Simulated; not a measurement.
## ZnSe and its competing phases

Method: DFT PBE, scalar-relativistic, plane waves, PAW. Settings: cutoff 420 eV, Γ-centred meshes spaced at most about 0.3 Å⁻¹, and about 0.25 Å⁻¹ or finer for metals (2π included), Gaussian smearing. No spin polarisation.

Formation energies are uncorrected and refer to the elements' standard structures at the same level.

All energies are static (0 K, no zero-point motion). No dispersion correction is applied, so the spacing and binding between layers, chains or molecules are poorly described (P4/mmm), and this can change margins and order among such cells. The reference form of Se is held partly by dispersion forces, which this level lacks.

The competitors are the elements and 2 reference phases of this chemical system (from databases or known types: ZnSe, ZnSe2), relaxed at the same level; other known phases may be missing.

The candidate was reached from: random cell.

```cif
data_structure
_symmetry_space_group_name_H-M 'P4/mmm'
_symmetry_Int_Tables_number 123
_cell_length_a 3.5734
_cell_length_b 3.5734
_cell_length_c 5.6283
_cell_angle_alpha 90.000
_cell_angle_beta 90.000
_cell_angle_gamma 90.000
_cell_volume 71.87
loop_
_atom_site_label
_atom_site_type_symbol
_atom_site_symmetry_multiplicity
_atom_site_Wyckoff_symbol
_atom_site_fract_x
_atom_site_fract_y
_atom_site_fract_z
_atom_site_occupancy
Zn1 Zn 1 a 0.00000 0.00000 0.00000 1
Se1 Se 1 c 0.50000 0.50000 0.00000 1
```

Task: Is it stable, and against what?

Result: Not the lowest form: another structure of the same formula lies lower. Its formation energy is -0.178 eV/atom. The lowest competing phase at this composition is this:

```json
{"phase": "ZnSe", "space group": "F-43m (No. 216)", "source": "Materials Project", "share of atoms": "1.0000", "ΔE_f (eV/atom)": "-0.713"}
```

The candidate lies 0.53 eV/atom above this phase (0.54 eV/atom from unrounded values). The candidate matches no cell in the subsets of the Crystallography Open Database and the Materials Project at hand. The margin is far too high for a likely synthesis.
